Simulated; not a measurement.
## CsCl-type PaMn

Method: PBEsol, scalar-relativistic; collinear spin; PAW, 420 eV, Γ-centred 10×10×10 mesh, 0.05 eV Gaussian smearing. The datasets are the program's generated set soft_2.

```
Pa Mn
1.0
     3.27113    0.00000    0.00000
     0.00000    3.27113    0.00000
     0.00000    0.00000    3.27113
Pa Mn
1 1
Cartesian
  0.0000 0.0000 0.0000
  1.6356 1.6356 1.6356
```

The cell came from substitution into a structure type; no database entry of this phase was matched, which doesn't show that none exists.

Magnetic state: ferromagnetic, site spin moments Mn 0.19 μB.

The cell is relaxed to zero pressure at this level.

The cell has space group Pm-3m (read at 0.01 Å). In it the stress is 0.00, 0.00, 0.00, 0.00, 0.00, 0.00 GPa and the largest force component 0.000 eV/Å. Each change below starts from this cell, without further relaxation. Stress is in GPa, positive in compression, in the order xx, yy, zz, yz, xz, xy; energies are counted from the cell above and are free energies with the smearing's entropy, which match forces and stress in a metal.

Task: What happens when atom 1 (Pa) is moved by 0.08 Å along z?

Result: The energy changes by 9.0 meV per cell, and the force on it along the shift is -0.222 eV/Å (−F/u = 2.77 eV/Å²). Stress: 0.32, 0.32, 0.02, 0.00, 0.00, 0.00.
| atom | Fx (eV/Å) | Fy | Fz |
| --- | --- | --- | --- |
| Pa1 | 0.000 | 0.000 | -0.222 |
| Mn2 | 0.000 | 0.000 | 0.222 |
In a harmonic crystal the energy would rise by −½F·u = ½ × 2.77 × 0.08² eV = 8.9 meV, which matches.

Task: What stress follows from an engineering strain of 1 % in yz, atoms carried along?

Result: 0.02, 0.00, 0.00, 0.30, 0.00, 0.00 GPa; the energy changes by -0.3 meV per cell.
The stress changes with the wrong sign for a stable crystal (a clamped-atom constant of about -30 GPa), so the cell is unstable against this strain on this mesh; in a metal a finer mesh can change the sign.

Scalar-relativistic only: spin–orbit splittings of the heavy atoms' levels are missing. Site moments are of spin, integrated over atomic spheres.

Time and hardware: 3 timed runs behind this (inputs of 2 atoms) needed 6.1 to 15 s of wall time each, on 4 threads (processor not recorded). The program was a development build.
